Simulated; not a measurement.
Given:

Relaxed hypothetical ZrPbO₃ (space group R3c):

```yaml
crystal:
  lattice:
    - [2.95598, 1.70664, 4.89911]
    - [-2.95598, 1.70664, 4.89911]
    - [0.00000, -3.41328, 4.89911]
  atoms:
    - { symbol: Pb, position: [0.71224, 0.71224, 0.71224] }
    - { symbol: Pb, position: [0.21224, 0.21224, 0.21224] }
    - { symbol: Zr, position: [0.98511, 0.98511, 0.98511] }
    - { symbol: Zr, position: [0.48511, 0.48511, 0.48511] }
    - { symbol: O, position: [0.78532, 0.26469, 0.70234] }
    - { symbol: O, position: [0.26469, 0.70234, 0.78532] }
    - { symbol: O, position: [0.70234, 0.78532, 0.26469] }
    - { symbol: O, position: [0.28532, 0.20234, 0.76469] }
    - { symbol: O, position: [0.20234, 0.76469, 0.28532] }
    - { symbol: O, position: [0.76469, 0.28532, 0.20234] }
```

A phonon eigenvector at Γ is frozen into this cell: atom i moves by Q times the vector below, so Q is the largest atomic displacement, in Å. The cell is held.

| atom | x | y | z |
|---|---|---|---|
| Pb1 | 0.000 | 0.000 | 0.261 |
| Pb2 | 0.000 | 0.000 | 0.261 |
| Zr3 | 0.000 | 0.000 | -0.334 |
| Zr4 | 0.000 | 0.000 | -0.334 |
| O5 | 0.511 | 0.705 | -0.492 |
| O6 | 0.355 | -0.795 | -0.492 |
| O7 | -0.866 | 0.090 | -0.492 |
| O8 | 0.866 | 0.090 | -0.492 |
| O9 | -0.355 | -0.795 | -0.492 |
| O10 | -0.511 | 0.705 | -0.492 |

The numbers are results of PBE (plane waves to 420 eV, PAW, scalar-relativistic), not measurements. k mesh 7×7×7 (Γ-centred), Fermi-Dirac smearing 0.05 eV. Energies are smeared free energies. Spin-orbit coupling is left out, though Pb is heavy. ZrPbO3 is run without spin polarisation. ZrPbO3 was placed on the given prototype; in this space group it isn't among the measured cells at hand, so it is a hypothetical phase, unless it forms under other conditions; the measured ambient cells at hand have space group No. 55. ZrPbO3 was relaxed with its symmetry unable to fall. The zero of ΔE is the undisplaced structure.

The scan covers Q from -0.100 to 0.100 Å in 13 points.

Task: Is the energy the same for displacements of ±0.100 Å, and if not, which side lies higher?

Result: Not even: the positive side lies higher at ±0.100 Å.

Task: Is this a single well or a double well?

Result: A single well with its minimum at or next to zero displacement.

Task: What is the energy change at Q = 0.100 Å?

Result: 25.4 meV/cell.

Task: What harmonic wavenumber does the curvature at Q = 0 give?

Result: 89 cm⁻¹.

(A displaced cell: forces are minus the slopes of the energy, force constants its curvatures, and phonons follow from these.)
